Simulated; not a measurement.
Input file for the program:

Input:
```yaml
crystal:
  lattice:
    - [-1.7085076673, 1.7085076673, 5.7669589315]
    - [1.7085076673, -1.7085076673, 5.7669589315]
    - [1.7085076673, 1.7085076673, -5.7669589315]
  atoms:
    - { symbol: Nb, position: [0.2492693706, 0.2492693706, 0.0] }
    - { symbol: Nb, position: [0.9992693706, 0.4992693706, 0.5] }
    - { symbol: As, position: [0.6677306294, 0.6677306294, 0.0] }
    - { symbol: As, position: [0.4177306294, 0.9177306294, 0.5] }
kpoints:
  mp_grid: { grid: [17, 17, 17] }
basis: { xc_grid: 2 }
hamiltonian:
  xc: lda
  pseudopotentials: { paw: { folder: ./paw }, kind: paw }
scf:
  occupations: { method: gaussian, width: 0.05 }
relax:
  f_tol: 0.002
  max_steps: 60
  cell: { stress_tol: 0.015 }
output: { eigenvalues: true }
```

Output (shortened):

```
basis.fft_grid_basis auto: the FFT boxes are laid along the combinations [[1, 0, 1], [0, 1, 1], [0, 0, 1]] of the cell's own vectors, 3.417, 3.417 and 6.253 Å …
Pseudopotential: Nb, paw, valence charge 13
Pseudopotential: As, paw, valence charge 15
Functional definition: SPW92
Crystal: 4 atoms, lattice volume = 67.335 Å³
Basis set: ecut = 420 eV, 1323 PW (Γ), FFT grids on a1+a3, a2+a3, a3, exchange–correlation on 48×48×90 points (8 copies of the dense FFT grid, shifted against one another)
Bands: 34, of which v1, the nominal top of the filled ones, is band 28 counted from 1 (27 counted from 0)
Symmetry: 8 space group operations
Space group: I41md (ITA 109), of the structure as read, at distance tolerance 4.1e-5 Å
k-points: 405 of 4913 (time reversal used)
SCF iter   1: F=—  HF=-18436.385975 eV  |F-HF|=—  |Δ(HF+E_count)|=         —  Δρ=5.47e-2  dr2=1.97e0  ethr=3.10e-3  ⟨swp⟩=5.8  Hψ=54625  notcnv=0
preconditioner: auto → Kerker (q_TF=auto, 2.646 Å⁻¹)
SCF iter   2: F=—  HF=-18435.921181 eV  |F-HF|=—  |Δ(HF+E_count)|=   4.65e-1  Δρ=3.31e-2  dr2=6.85e-1  ethr=3.10e-3  ⟨swp⟩=2.0  Hψ=18809  notcnv=0  defer=609
SCF iter   3: F=—  HF=-18435.689816 eV  |F-HF|=—  |Δ(HF+E_count)|=   2.31e-1  Δρ=3.70e-3  dr2=8.74e-3  ethr=1.22e-3  ⟨swp⟩=2.9  Hψ=23233  notcnv=0  defer=609
SCF iter   4: F=—  HF=-18435.689795 eV  |F-HF|=—  |Δ(HF+E_count)|=   2.07e-5  Δρ=1.08e-3  dr2=7.66e-4  ethr=1.56e-5  ⟨swp⟩=2.0  Hψ=26154  notcnv=0  defer=611
SCF iter   5: F=—  HF=-18435.688689 eV  |F-HF|=—  |Δ(HF+E_count)|=   1.11e-3  Δρ=4.79e-4  dr2=1.95e-4  ethr=1.37e-6  ⟨swp⟩=2.0  Hψ=23243  notcnv=0  defer=611
SCF iter   6: F=—  HF=-18435.688651 eV  |F-HF|=—  |Δ(HF+E_count)|=   3.87e-5  Δρ=1.42e-4  dr2=1.98e-5  ethr=3.48e-7  ⟨swp⟩=2.7  Hψ=21713  notcnv=0  defer=611
SCF iter   7: F=—  HF=-18435.688644 eV  |F-HF|=—  |Δ(HF+E_count)|=   6.75e-6  Δρ=2.67e-5  dr2=4.14e-7  ethr=3.54e-8  ⟨swp⟩=2.0  Hψ=17026  notcnv=0  defer=611
SCF iter   8: F=-18435.688644 eV  HF=-18435.688644 eV  |F-HF|=4.74e-9  |Δ(HF+E_count)|=   1.61e-7  Δρ=3.96e-6  dr2=9.25e-9  ethr=1.79e-10  ⟨swp⟩=9.3  Hψ=61968  notcnv=0
SCF 1 converged in 8 iterations: F = -18435.688644 eV  dr2 = 9.25e-9
relax step   1: F+E_penalty+E_count = -18435.68864367 eV  Δ(F+E_penalty+E_count) = +0.000e0 eV  max|allowed force component| = 3.024e-4 eV/Å  Δτ_max = 0.0000 Å  P = -0.037 GPa  Ω = 67.335 Å³  (8 SCF iters, dr2 threshold 1.00e-7 eV, accepted)
Crystal: 4 atoms, lattice volume = 67.303 Å³
iter 1 solved again at ethr=4.84e-9 eV; its pass at ethr=3.10e-3 eV (dr2=2.71e-6 eV) is discarded
SCF iter   1: F=—  HF=-18435.688649 eV  |F-HF|=—  |Δ(HF+E_count)|=         —  Δρ=6.34e-5  dr2=3.20e-6  ethr=4.84e-9  ⟨swp⟩=2.9  Hψ=66419  notcnv=0
preconditioner: auto → Kerker (q_TF=auto, 2.646 Å⁻¹)
SCF iter   2: F=—  HF=-18435.688649 eV  |F-HF|=—  |Δ(HF+E_count)|=   6.55e-7  Δρ=3.74e-5  dr2=1.23e-6  ethr=4.84e-9  ⟨swp⟩=1.1  Hψ=13802  notcnv=0
SCF iter   3: F=—  HF=-18435.688648 eV  |F-HF|=—  |Δ(HF+E_count)|=   4.24e-7  Δρ=6.72e-6  dr2=3.40e-8  ethr=2.20e-9  ⟨swp⟩=2.0  Hψ=17817  notcnv=0
SCF iter   4: F=—  HF=-18435.688648 eV  |F-HF|=—  |Δ(HF+E_count)|=   6.21e-9  Δρ=2.47e-6  dr2=3.73e-9  ethr=6.07e-11  ⟨swp⟩=2.0  Hψ=24307  notcnv=0
iter 5 did not close the SCF: its close was put off for the readings that it lacked (scf_convergence_deferred on its scf_iter line)
SCF iter   5: F=-18435.688648 eV  HF=-18435.688648 eV  |F-HF|=6.55e-11  |Δ(HF+E_count)|=   5.99e-9  Δρ=8.29e-7  dr2=4.19e-10  ethr=6.66e-12  ⟨swp⟩=2.0  Hψ=24298  notcnv=0
SCF iter   6: F=-18435.688648 eV  HF=-18435.688648 eV  |F-HF|=2.91e-11  |Δ(HF+E_count)|=  3.64e-11  Δρ=3.34e-7  dr2=6.23e-11  ethr=1.00e-12  ⟨swp⟩=1.6  Hψ=41223  notcnv=0
SCF 2 converged in 6 iterations: F = -18435.688648 eV  dr2 = 6.23e-11
relax step   2: F+E_penalty+E_count = -18435.68864815 eV  Δ(F+E_penalty+E_count) = -4.482e-6 eV  max|allowed force component| = 5.533e-4 eV/Å  Δτ_max = 0.0002 Å  P = +0.040 GPa  Ω = 67.303 Å³  energy of the carried Pulay correction = +5.340e-6 eV  (6 SCF …
Crystal: 4 atoms, lattice volume = 67.320 Å³
iter 1 solved again at ethr=1.33e-9 eV; its pass at ethr=3.10e-3 eV (dr2=7.48e-7 eV) is discarded
SCF iter   1: F=—  HF=-18435.688649 eV  |F-HF|=—  |Δ(HF+E_count)|=         —  Δρ=3.39e-5  dr2=8.87e-7  ethr=1.33e-9  ⟨swp⟩=3.0  Hψ=66897  notcnv=0
preconditioner: auto → Kerker (q_TF=auto, 2.646 Å⁻¹)
SCF iter   2: F=—  HF=-18435.688649 eV  |F-HF|=—  |Δ(HF+E_count)|=   1.85e-7  Δρ=2.00e-5  dr2=3.46e-7  ethr=1.33e-9  ⟨swp⟩=1.0  Hψ=13788  notcnv=0
SCF iter   3: F=—  HF=-18435.688649 eV  |F-HF|=—  |Δ(HF+E_count)|=   1.22e-7  Δρ=3.47e-6  dr2=8.14e-9  ethr=6.17e-10  ⟨swp⟩=2.0  Hψ=17824  notcnv=0
SCF iter   4: F=—  HF=-18435.688649 eV  |F-HF|=—  |Δ(HF+E_count)|=   1.56e-9  Δρ=8.09e-7  dr2=4.12e-10  ethr=1.45e-11  ⟨swp⟩=2.0  Hψ=24307  notcnv=0
SCF iter   5: F=—  HF=-18435.688649 eV  |F-HF|=—  |Δ(HF+E_count)|=  6.48e-10  Δρ=3.56e-7  dr2=8.44e-11  ethr=1.00e-12  ⟨swp⟩=2.0  Hψ=23942  notcnv=0
SCF iter   6: F=—  HF=-18435.688649 eV  |F-HF|=—  |Δ(HF+E_count)|=  7.28e-12  Δρ=1.69e-7  dr2=1.65e-11  ethr=1.00e-12  ⟨swp⟩=1.0  Hψ=13770  notcnv=0
SCF iter   7: F=-18435.688649 eV  HF=-18435.688649 eV  |F-HF|=0.00e0  |Δ(HF+E_count)|=  7.28e-12  Δρ=3.06e-8  dr2=4.96e-13  ethr=1.00e-12  ⟨swp⟩=5.0  Hψ=53488  notcnv=0
SCF 3 converged in 7 iterations: F = -18435.688649 eV  dr2 = 4.96e-13
relax step   3: F+E_penalty+E_count = -18435.68864912 eV  Δ(F+E_penalty+E_count) = -5.454e-6 eV  max|allowed force component| = 4.606e-5 eV/Å  Δτ_max = 0.0001 Å  P =  0.000 GPa  Ω = 67.320 Å³  energy of the carried Pulay correction = +2.535e-6 eV  (7 SCF iters, accepted)
Crystal: 4 atoms, lattice volume = 67.320 Å³
iter 1 solved again at ethr=7.98e-9 eV; its pass at ethr=3.10e-3 eV (dr2=4.47e-6 eV) is discarded
SCF iter   1: F=—  HF=-18435.688646 eV  |F-HF|=—  |Δ(HF+E_count)|=         —  Δρ=2.79e-7  dr2=3.25e-11  ethr=7.98e-9  ⟨swp⟩=3.2  Hψ=95778  notcnv=0
preconditioner: auto → Kerker (q_TF=auto, 2.646 Å⁻¹)
SCF iter   2: F=—  HF=-18435.688646 eV  |F-HF|=—  |Δ(HF+E_count)|=   4.74e-9  Δρ=1.48e-7  dr2=4.34e-12  ethr=1.00e-12  ⟨swp⟩=2.2  Hψ=25563  notcnv=0
iter 3 did not close the SCF: its close was put off for the readings that it lacked (scf_convergence_deferred on its scf_iter line)
SCF iter   3: F=-18435.688646 eV  HF=-18435.688646 eV  |F-HF|=7.28e-12  |Δ(HF+E_count)|=  3.64e-12  Δρ=7.21e-8  dr2=1.20e-12  ethr=1.00e-12  ⟨swp⟩=1.0  Hψ=13770  notcnv=0
iter 4 did not close the SCF: its close was put off for the readings that it lacked (scf_convergence_deferred on its scf_iter line)
SCF iter   4: F=-18435.688646 eV  HF=-18435.688646 eV  |F-HF|=0.00e0  |Δ(HF+E_count)|=  7.28e-12  Δρ=2.09e-8  dr2=1.71e-13  ethr=1.00e-12  ⟨swp⟩=1.0  Hψ=13770  notcnv=0
iter 5 did not close the SCF: its close was put off for the readings that it lacked (scf_convergence_deferred on its scf_iter line)
SCF iter   5: F=-18435.688646 eV  HF=-18435.688646 eV  |F-HF|=3.64e-12  |Δ(HF+E_count)|=  7.28e-12  Δρ=4.70e-9  dr2=1.59e-14  ethr=1.00e-12  ⟨swp⟩=1.0  Hψ=13770  notcnv=0
iter 6 did not close the SCF: its close was put off for the readings that it lacked (scf_convergence_deferred on its scf_iter line)
SCF iter   6: F=-18435.688646 eV  HF=-18435.688646 eV  |F-HF|=0.00e0  |Δ(HF+E_count)|=  7.28e-12  Δρ=1.88e-9  dr2=4.25e-15  ethr=1.00e-12  ⟨swp⟩=1.0  Hψ=13770  notcnv=0
SCF iter   7: F=-18435.688646 eV  HF=-18435.688646 eV  |F-HF|=3.64e-12  |Δ(HF+E_count)|=    0.00e0  Δρ=7.01e-10  dr2=4.96e-16  ethr=1.00e-12  ⟨swp⟩=2.0  Hψ=40036  notcnv=0
SCF 4 converged in 7 iterations: F = -18435.688646 eV  dr2 = 4.96e-16
relax step   4: F+E_penalty+E_count = -18435.68864649 eV  Δ(F+E_penalty+E_count) = +2.636e-6 eV  max|allowed force component| = 4.637e-5 eV/Å  Δτ_max = 0.0000 Å  P =  0.000 GPa  Ω = 67.320 Å³  stress off target by 2.18e-4 GPa  SCF on the basis re-selected at …
basis re-selected at this cell: Δ(F+E_penalty+E_count) = +2.636e-6 eV, ΔP =  0.000 GPa vs the last step
the relaxation is at rest under the 8 symmetry operations that the run kept from its start: a minimum is not shown …
SCF converged after 7 iterations
Stability not checked: this state was not tested for a lower state beside it, because too few of the mixer's solves of this state at the end of the SCF gave a …
Free energy (F): -18435.688646 eV
Harris-Foulkes:  -18435.688646 eV  (|F-HF|=3.64e-12)
Internal energy: -18435.687986 eV  (E = F + TS)
E sigma→0 (E₀):  -18435.688316 eV
Entropy (-TS):   -0.000660 eV (-0.165 meV/atom)
Fermi energy:    16.315310 eV
--- Per-component energies (eV) ---
  E_band       = -484.794155
  E_kinetic    = 949.584816
  E_local      = -4685.692769  (includes V_loc(G=0)·N_el)
  E_nonlocal   = -579.937008
  E_hartree    = 2432.513317
  E_xc         = -474.188782
  E_vxc        = -554.404237  (∫ρ·V_xc dr)
  E_paw        = -9812.995756  (= ΣΔE_a)
  E_vpaw       = -479.371638  (= ΣTr[D̂ρ^β])
  E_aug_tail   = 0.000048  (compensation charges beyond the density's cutoff)
  E_ewald      = -6269.973698
  E_core_change = 5.001845  (= ΣΔE_core)
  E_smearing   = -0.000660  (= −TS)
  E_closure    = 0.000000  (closes the sum)
  Σ components = -18435.688646   (vs F -18435.688646, Δ=0.00e0)
  [band-id]    e_kinetic+e_local+e_nonlocal+2·e_hartree+e_vxc+e_vpaw+e_augmentation_tail = -484.794154   (vs E_band -484.794155, Δ=9.91e-7)
--- Forces (eV/Å), atoms counted from 1 ---
  atom   1  Nb     0.00000000     0.00000000     0.00004637
  atom   2  Nb     0.00000000     0.00000000     0.00004637
  atom   3  As     0.00000000     0.00000000    -0.00004637
  atom   4  As     0.00000000     0.00000000    -0.00004637
  max |Σ_I F_I| component: 6.93e-9 eV/Å
--- Stress (GPa, compression-positive) ---
       -0.000109       0.000000       0.000000
        0.000000      -0.000109       0.000000
        0.000000       0.000000      -0.000218
  P = ⅓ Tr σ = -0.0001 GPa (-0.001 kbar)
--- Band table (eV; the first three rows and the last of 405) ---
  k-point 0: bands = ["-38.5834", "-38.5495", "-19.2989", "-19.2989", "-19.2824", "-19.2789", "-19.2767", "-19.2749", "-19.2684", "-19.2662", "-19.2662", "-19.2639", "-14.8920", "-14.7521", "-14.7521", "-14.5942", "-14.5942", "-14.5292", "2.8760", "5.2321", …
  k-point 1: bands = ["-38.5821", "-38.5489", "-19.2992", "-19.2987", "-19.2821", "-19.2786", "-19.2774", "-19.2758", "-19.2683", "-19.2663", "-19.2655", "-19.2635", "-14.8876", "-14.7600", "-14.7583", "-14.6026", "-14.5997", "-14.5286", "2.9657", "5.2608", …
  k-point 2: bands = ["-38.5786", "-38.5471", "-19.3002", "-19.2979", "-19.2811", "-19.2797", "-19.2780", "-19.2779", "-19.2675", "-19.2661", "-19.2641", "-19.2625", "-14.8759", "-14.7821", "-14.7748", "-14.6250", "-14.6151", "-14.5282", "3.2233", "5.3336", …
  k-point 404: bands = ["-38.5661", "-38.5659", "-19.3010", "-19.3008", "-19.2796", "-19.2795", "-19.2763", "-19.2761", "-19.2670", "-19.2668", "-19.2642", "-19.2640", "-14.7746", "-14.7612", "-14.7130", "-14.7092", "-14.5901", "-14.5826", "3.8735", "3.8820", …
--- Relaxed structure (3 steps of the walk, 2 accepted, 1 SCFs on fresh bases) ---
  F+E_penalty+E_count = -18435.68864649 eV   max|allowed force component| = 4.637e-5 eV/Å   (the final SCF, on the basis selected at the relaxed cell)
  cell:  # Å, volume = 67.3200 Å³
    - [-1.708528062757965, 1.708528062757965, 5.765537908275012]
    - [1.708528062757965, -1.708528062757965, 5.765537908275012]
    - [1.708528062757965, 1.708528062757965, -5.765537908275012]
  atoms:
    - { symbol: Nb, position: [0.24926037529371978, 0.24926037529371978, 0.0] }
    - { symbol: Nb, position: [0.9992603752937197, 0.49926037529371975, 0.5] }
    - { symbol: As, position: [0.6677396247062803, 0.6677396247062803, 0.0] }
    - { symbol: As, position: [0.41773962470628034, 0.9177396247062806, 0.5] }
```

Cost: about 4 core-minutes (a rough figure) on shared cores.

Space group I4_1md. The cell was relaxed with LDA under the symmetry of its start. The run is not spin-polarised. Scalar-relativistic: spin–orbit coupling is off unless named, which matters more the heavier the elements.

Potentials: the earlier of the program's two PAW sets. The files were generated under PBE; for other functionals the program regenerates the frozen cores, and for LDA and PBEsol the local potential too.

The program is a plane-wave DFT code.
